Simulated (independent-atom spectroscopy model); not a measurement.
## X-ray reflectivity of SrTiO₃ / MgO

Simulated: specular X-ray reflectivity by Parratt recursion with Névot-Croce roughness and Henke factors; no beam divergence or background; θ is the grazing angle of incidence, not 2θ. Photon energy 8047.8 eV; layers from the top.

```tsv
layer	density (g/cm³)	thickness (nm)	roughness of its top (nm)
SrTiO₃	4.97	9.3	0.49
MgO	3.58	substrate	0.22
```

(θ (°), log₁₀ R): (0.100, -0.01), (0.150, -0.02), (0.200, -0.03), (0.250, -0.06), (0.300, -0.41), (0.350, -0.76), (0.400, -1.12), (0.450, -1.51), (0.500, -1.93), (0.550, -2.31), (0.600, -2.50), (0.650, -2.53), (0.700, -2.54), (0.750, -2.60), (0.800, -2.72), (0.850, -2.91), (0.900, -3.15), (0.950, -3.43), (1.000, -3.66), (1.050, -3.71), (1.100, -3.65), (1.150, -3.61), (1.200, -3.62), (1.250, -3.70), (1.300, -3.85), (1.350, -4.07), (1.400, -4.35), (1.450, -4.62), (1.500, -4.68), (1.550, -4.57), (1.600, -4.46), (1.650, -4.43), (1.700, -4.47), (1.750, -4.59), (1.800, -4.80), (1.850, -5.10), (1.900, -5.48), (1.950, -5.66), (2.000, -5.47), (2.050, -5.27)

The reflectivity stays below one half from 0.3° on. Away from its ends the grid shows 3 minima deeper than 0.02 in log₁₀ R, and log₁₀ R is -5.3 at 2.05°.
